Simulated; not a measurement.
Why doesn't this Na4CoO3 calculation finish?

System: Na4CoO3, the coordinates of a database entry, unrelaxed (space group P1); the cell holds 16 atoms. Forces or pressure are large there, so the entry is far from the computed equilibrium and may be faulty or of a sample under other conditions. Source: COD entry 1523329; it may be a high-temperature, high-pressure or metastable form.

All numbers below come from DFT, PBE, PAW, plane waves, scalar-relativistic (development build ahead of 0.2.0).

```yaml
crystal:
  lattice:
    - [5.75799891, 0.0, 0.0]
    - [2.87592384, 5.51519924, 0.0]
    - [0.00141438, 3.326664, 7.43357523]
  atoms:
    - { symbol: Na, position: [0.7351, 0.1746, 0.2906] }
    - { symbol: Na, position: [0.193, 0.3421, 0.1015] }
    - { symbol: Na, position: [0.6278, 0.7319, 0.1977] }
    - { symbol: Co, position: [0.0, 0.0, 0.0] }
    - { symbol: O, position: [0.9859, 0.3307, 0.8589] }
    - { symbol: O, position: [0.5592, 0.0886, 0.5462] }
    - { symbol: O, position: [0.3039, 0.68, 0.0815] }
    - { symbol: Na, position: [0.3956, 0.1767, 0.7904] }
    - { symbol: Na, position: [0.7692, 0.3415, 0.5999] }
    - { symbol: Na, position: [0.225, 0.5403, 0.3782] }
    - { symbol: Na, position: [0.948, 0.7323, 0.6982] }
    - { symbol: O, position: [0.9918, 0.3312, 0.3614] }
    - { symbol: O, position: [0.6593, 0.0912, 0.0474] }
    - { symbol: O, position: [0.3261, 0.6781, 0.5827] }
    - { symbol: Na, position: [0.5403, 0.5431, 0.8808] }
    - { symbol: Co, position: [0.3017, 0.9999, 0.4998] }
hamiltonian:
  xc: pbe
  pseudopotentials: { kind: paw }
basis:
  ecutwfc: 420
kpoints:
  mp_grid: { grid: [3, 3, 2] }
scf:
  occupations: { method: fixed }
  lower_state_search: "off"
  max_iter: 50
output:
  forces: true
  stress: true
```

The starting density is a sum of atomic densities corrected by a trained network, so it is already close to self-consistency.

A semilocal functional without U tends to delocalise d and f electrons, and can give a metal where the real compound is an insulator. Spin is off, though the compound may be magnetic.

The run was started with:
```sh
dft run input.yaml --threads 2 --pin off --max-ram 5120MiB --backend cpu --events-out ev --progress --plain --runs-dir out
```

Time: 3 min on 2 threads of Arm Neoverse V2 (shared host), peak memory 0.83 GiB.

```tsv
iteration	Harris–Foulkes energy + 25551 (eV)	density residual (eV)
1	0.7115	1.11e+00
2	-4.3522	1.80e+02
3	0.7230	1.35e+00
4	0.6904	6.42e+00
5	0.7334	1.49e+00
6	0.7417	1.18e+00
10	0.7415	5.33e-01
14	0.7642	6.94e-01
19	0.7665	9.37e-02
23	0.7667	3.77e-02
28	0.7667	4.42e-02
32	0.7667	2.18e-02
37	0.7650	6.46e-02
41	0.7666	2.57e-03
46	0.7666	5.25e-03
47	0.7666	5.12e-03
48	0.7666	5.12e-03
49	0.7663	2.08e-01
50	0.7666	3.17e-02
```

The run ends with: did not converge after 50 iterations: dr2 = 3.17e-2 (threshold 1.00e-7), under the density mixer `msr1`, which `scf.mixing.algorithm: auto` chose by the deck's other keys (type `scf.mixing.algorithm: msr1` to keep it); [...]

Task: What is going wrong, and which changes make it converge?

Result: The setting at fault is “fixed occupations”: with the default settings (MSR1 mixing, preconditioner LDOS) the same cell converges in 25 iterations, with no gap on the k-mesh. Changes that cure it: Fermi–Dirac smearing of 0.1 eV (17 iterations, free energy shifted by -15.4 meV/atom, zero-width estimate shifted by -2.4 meV/atom, forces change by up to 0.145 eV/Å, pressure -0.9 GPa against -1.1). No help: iteration limit raised to 200 (wanders, last residual 2e-02 eV); a switch to direct minimisation allowed after 20 iterations, with a limit of 50 (oscillates, last residual 4e-02 eV).
